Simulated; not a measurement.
A plane-wave DFT run (scalar-relativistic PAW potentials unless the input names others): input and command.

```yaml
crystal:
  lattice:
    - [-2.92975414, 2.92975414, 1.57255255]
    - [2.92975414, -2.92975414, 1.57255255]
    - [2.92975414, 2.92975414, -1.57255255]
  atoms:
    - { symbol: Hg, position: [0.75, 0.25, 0.5] }
    - { symbol: Hg, position: [-0.0167755765, -0.0433358257, 0.0038928181] }
basis:
  ecutwfc: 420
kpoints:
  mp_grid: { grid: [14, 14, 14] }
hamiltonian:
  xc: pbe96
scf:
  occupations: { method: gaussian, width: 0.1 }
  max_iter: 60
output:
  forces: true
  eigenvalues: true
  stress: true
```

```bash
dft run input.yaml --threads 1 --pin off --max-ram 1331MiB --backend cpu --events-out ev --progress --plain --runs-dir out
```

Q: Will this input run?

A: The program refuses it, because of an unknown functional (hamiltonian.xc: "pbesol" → "pbe96"). With the sound run's settings it is accepted.

Abridged log:
```
Error: YAML parse error: error: line 14 column 7: hamiltonian.xc: unknown variant `pbe96`, expected one of `lda`, `lda-pw`, `pw92`, `pbe`, `pbesol`, `rpbe`, `revpbe`, `blyp`, `pbe0`, `revpbe0`, `b3lyp`, `b3lyp5`, `hse06`, `wpbeh`, `hiss`, `lc_wpbe`, `cam_b3lyp`, `hf`, `r2scan`, `r2scanh`, `r2scan0`, `r2scan50`
  --> <input>:14:7
   |
12 |   mp_grid: { grid: [14, 14, 14] }
13 | hamiltonian:
14 |   xc: pbe96
   |       ^ hamiltonian.xc: unknown variant `pbe96`, expected one of `lda`, `lda-pw`, `pw92`, `pbe`, `pbesol`, `rpbe`, `revpbe`, `blyp`, `pbe0`, `revpbe0`, `b3lyp`, `b3lyp5`, `hse06`, `wpbeh`, `hiss`, `lc_wpbe`, `cam_b3lyp`, `hf`, `r2scan`, `r2scanh`, `r2scan0`, `r2scan50`
15 | scf:
16 |   occupations: { method: gaussian, width: 0.1 }
   |
```